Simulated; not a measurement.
# What moves the field gradients of KNaLaNbO5?

Cell of run 1: a Materials Project structure (computed, not necessarily an observed phase).

Space group P4/nmm:1 (No. 129); a = 5.8460, c = 8.4130 Å.

```
site  Wyckoff  site symmetry       x       y       z
   K       2a           -4m2  0.5000  0.5000  0.0000
  Na       2c            4mm  0.0000  0.5000  0.2415
  La       2b           -4m2  0.0000  0.0000  0.5000
  Nb       2c            4mm  0.0000  0.5000  0.7447
  O9       2c            4mm  0.0000  0.5000  0.9667
 O11       8j            ..m  0.7708  0.7292  0.6729
```

One atom of each set is listed.

All runs are DFT with the program (plane waves and PAW, scalar-relativistic unless spin–orbit coupling is named, Γ-centred meshes, Fermi–Dirac smearing where given) in this cell.

Run 1: PBE, atoms as given; 420 eV, 4×4×3 k-points, smearing 0.02 eV.
Run 2: r2SCAN, atoms as given; 500 eV, 4×4×3 k-points, smearing 0.02 eV.
Run 3: PBE with spin–orbit coupling, atoms as given; 420 eV, 4×4×3 k-points, smearing 0.02 eV.

Question: What does each run give, and what moves the gradients most?

Answer: 

```
run   K V_zz (η)  La V_zz (η)  Nb V_zz (η)  O9 V_zz (η)  O11 V_zz (η)
  1  1.47 (0.00)  1.85 (0.00)  8.17 (0.00)  0.31 (0.00)   2.12 (0.51)
  2  1.65 (0.00)  1.52 (0.00)  8.48 (0.00)  0.45 (0.00)   2.31 (0.65)
  3  1.47 (0.00)  1.86 (0.00)  8.18 (0.00)  0.31 (0.00)   2.12 (0.51)
```

V_zz in 10²¹ V/m²; 5 of the 6 sets of like atoms are followed. Against run 1, the gradient tensors on these sites move by at most 0.33 in run 2 (La), 0.01 in run 3. Taken one at a time, the functional (r2SCAN with its higher cutoff) moves the tensors on these sites by up to 0.33 (largest principal value of the change, on La), spin–orbit coupling by 0.01.

In runs 1, 2, 3 the atoms aren't at the calculated equilibrium (largest force 0.66, 0.93, 0.66 eV/Å).

Cost: 3 timed runs behind this (inputs of 18 atoms) needed 29 s to 5.3 min of wall time each, on one thread of Arm Neoverse V2. Launch command: `dft run input.yaml --threads 1 --pin off --max-ram 2560MiB --backend cpu --events-out ev --progress --plain --runs-dir out`. The hosts were shared, and the program was a development build.
